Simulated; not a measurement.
CdWO4:
```yaml
crystal:
  lattice:
    - [5.08042, 0.00000, 0.00000]
    - [0.00000, 6.01181, 0.00000]
    - [-0.10466, 0.00000, 5.11435]
  atoms:
    - { symbol: Cd, position: [0.50000, 0.69278, 0.75000] }
    - { symbol: Cd, position: [0.50000, 0.30722, 0.25000] }
    - { symbol: W, position: [0.00000, 0.17570, 0.75000] }
    - { symbol: W, position: [0.00000, 0.82430, 0.25000] }
    - { symbol: O, position: [0.79997, 0.09651, 0.05143] }
    - { symbol: O, position: [0.20003, 0.90349, 0.94857] }
    - { symbol: O, position: [0.20003, 0.09651, 0.44857] }
    - { symbol: O, position: [0.79997, 0.90349, 0.55143] }
    - { symbol: O, position: [0.75868, 0.36497, 0.61531] }
    - { symbol: O, position: [0.24132, 0.63503, 0.38469] }
    - { symbol: O, position: [0.24132, 0.36497, 0.88469] }
    - { symbol: O, position: [0.75868, 0.63503, 0.11531] }
```

Relaxed with PBE. Special points in fractions of this cell's reciprocal vectors: Γ (0.000, 0.000, 0.000); Z (0.000, 0.500, 0.000); D (0.000, 0.500, 0.500); B (0.000, 0.000, 0.500); A (-0.500, 0.000, 0.500); E (-0.500, 0.500, 0.500); C2 (-0.500, 0.500, 0.000); Y2 (-0.500, 0.000, 0.000).

List the band energies nearest the valence-band maximum at these points for PBE in a plane-wave PAW code.

In eV from the valence-band maximum; about four levels below and three above (degenerate sets whole), none deeper than 8.9 eV; points with the same levels are listed once.

```json
[
 {"k": "Γ", "below": "-0.63 -0.48 -0.29 -0.28", "above": "3.41 3.80 3.82"},
 {"k": "Z", "below": "-0.75 -0.69 -0.49 -0.03", "above": "2.99 3.81 3.94"},
 {"k": "D", "below": "-0.62 -0.62 -0.15 -0.15", "above": "3.36 3.36 4.06 4.06"},
 {"k": "B", "below": "-0.51 -0.51 -0.15 -0.15", "above": "3.41 3.41 3.87 3.87"},
 {"k": "A", "below": "-0.45 -0.45 -0.20 -0.20", "above": "3.59 3.59 4.18 4.18"},
 {"k": "E", "below": "-0.76 -0.76 -0.38 -0.38", "above": "3.71 3.71 3.92 3.92"},
 {"k": "C2", "below": "-0.71 -0.52 -0.51 -0.34", "above": "3.41 3.85 3.88"},
 {"k": "Y2", "below": "-0.48 -0.30 -0.24 -0.22", "above": "3.60 3.78 3.79"}
]
```

Space group P2/c. The workflow started from a Materials Project entry (that database holds measured and hypothetical structures alike); the Crystallography Open Database files this formula in space group No. 13, but the cells were not matched. Whether it is the stable phase at ambient conditions was not checked. The PBE relaxation kept the symmetry of its start; its stability against distortions is not shown here. The run is not spin-polarised. No Hubbard U is applied. Spin–orbit coupling is left out wherever it is not named.

Potentials: the later of the program's two PAW sets.
